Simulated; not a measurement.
From a trial cell to the properties of PaTe in the rocksalt structure

The computed numbers are results of LDA, scalar-relativistic (collinear spin) in a plane-wave PAW code at 420 eV, Γ-centred 10×10×10 mesh, 0.05 eV Gaussian smearing; PAW files: the program's generated set soft_2.

The cell was built from a prototype; rock salt is the usual structure of such lanthanide and actinide compounds.

The start:

```
Pa Te
1.0
     0.00000    3.21641    3.21641
     3.21641    0.00000    3.21641
     3.21641    3.21641    0.00000
Pa Te
1 1
Direct
  0.50000 0.50000 0.50000
  0.00000 0.00000 0.00000
```

Starting moments (μB, in the order of the atoms): 2.0, 0.0.

The runs in order:

```tsv
run	level	k-mesh	kind	V (Å³/atom)	P (GPa)	E − E(final) (meV/atom)	gap on the mesh (eV)	largest moment (μB)
1	LDA	10×10×10	fixed cell	33.27	-12.4	273.0	metal	1.02
2	LDA	10×10×10	fixed cell	31.61	-10.6	152.5	metal	0.74
3	LDA	10×10×10	fixed cell	30.03	-7.9	60.1	metal	0.58
4	LDA	10×10×10	fixed cell	28.53	-4.5	0.0	metal	0.00
```

At this volume the pressure is -4.5 GPa, so the search was stopped short, and this level's equilibrium lies at a smaller volume.

The final structure (symmetry read at 0.01 Å). It takes space group Fm-3m (No. 225, cubic). The conventional cell has a = 6.111 Å, b = 6.111 Å, c = 6.111 Å, α = 90.00°, β = 90.00°, γ = 90.00°. Around Pa (site symmetry m-3m) lie 6 Te at 3.06 Å. Around Te (site symmetry m-3m) lie 6 Pa at 3.06 Å. (Neighbours are counted to 15 % beyond the shortest distance.)

At the final geometry the gap, band path included, is zero (metallic) and no site carries a moment. The runs in the table took roughly 0.9 core-minutes.

**Reading the result.**

The calculation's cell holds 29 valence electrons, an odd number. Without magnetic order each band takes two, so one stays part-filled and the crystal must be a metal. (Only strong correlation, outside this picture, could make a Mott insulator of it.)

These numbers lack spin–orbit coupling. The run wasn't fully tested for a lower electronic state. The starting moments died out; a magnetic state reached from other starts isn't excluded.
